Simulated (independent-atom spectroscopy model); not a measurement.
## Electron backscattering and penetration of NdAs₂Au

Material: NdAs₂Au, density 9.347 g/cm³ (from a DFT-relaxed cell). Monte Carlo simulation with 6000 electron tracks, free-atom Dirac elastic cross sections and the Joy-Luo stopping power; no straggling, secondaries or channelling.

Beam tilt 45° from the normal.

```csv
beam (keV),backscatter coefficient,mean exit energy / beam energy,depth holding 99 % of tracks (nm),median deposition depth (nm),radius holding 90 % of exits (nm)
5,0.50,0.75,120,30,65
10,0.51,0.77,330,88,190
20,0.53,0.79,990,270,550
```

Run: 0.91 s of CPU time on 1 thread of Intel(R) Xeon(R) Processor @ 2.60GHz (shared host), peak memory 0.87 GiB.
